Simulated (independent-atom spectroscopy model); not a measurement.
Simulated for a thin foil from relativistic binary-encounter-Bethe cross sections with tabulated yields, Coster-Kronig feeding and branching; no absorption or detector response. Only a fixed set of main lines is modelled (Kα, Kβ; from Sc Lℓ, Lη, Lα, Lβ1-4,6,15, Lγ1-3; from Gd Mα and Mβ, which are rough), and Siegbahn partners within 80 eV are merged at their weighted mean. Lines under 0.5 % are left out. Conditions: 120 keV beam, spectrum up to 10 keV.

Question: Every element of the compound shows at least one peak. Which elements are present, and in what ratio?

```
energy (keV)  relative intensity
       0.525               100.0
       0.743                 2.2
       0.760                0.55
       0.851                29.3
       0.868                 8.1
       0.940                 1.6
       2.016                 1.3
       2.293                34.2
       2.395                12.3
       2.467                 2.7
       2.518                 1.2
       3.954                 2.2
       4.331                0.69
       4.465                55.8
       4.827                24.8
       4.897                 9.7
       5.157                 8.8
       5.531                 4.0
       5.804                 2.2
       7.472                28.6
       8.265                 3.9
```

In this model the signal per atom, relative to the largest, is 0.488 for the peak at 0.525, 0.858 for the peak at 0.851, 1.00 for the peak at 2.293, 0.817 for the peak at 4.465.

Answer: Ba₂NiMoO₆. Assignments: 0.525 O Kα1,2, 0.743 Ni Lℓ, 0.760 Ni Lη, 0.851 Ni Lα1,2, 0.868 Ni Lβ1, 0.940 Ni Lβ3,4, 2.016 Mo Lℓ, 2.293 Mo Lα1,2, 2.395 Mo Lβ1, 2.467 Mo Lβ3,4, 2.518 Mo Lβ2,15, 3.954 Ba Lℓ, 4.331 Ba Lη, 4.465 Ba Lα1,2, 4.827 Ba Lβ1, 4.897 Ba Lβ3,4, 5.157 Ba Lβ2,15, 5.531 Ba Lγ1, 5.804 Ba Lγ2,3, 7.472 Ni Kα1,2, 8.265 Ni Kβ1,3. Intensity over signal per atom gives O 100.0/0.488 ≈ 200, Ni 29.3/0.858 ≈ 34, Mo 34.2/1.00 ≈ 34, Ba 55.8/0.817 ≈ 68, in the ratio 6 : 1 : 1 : 2.
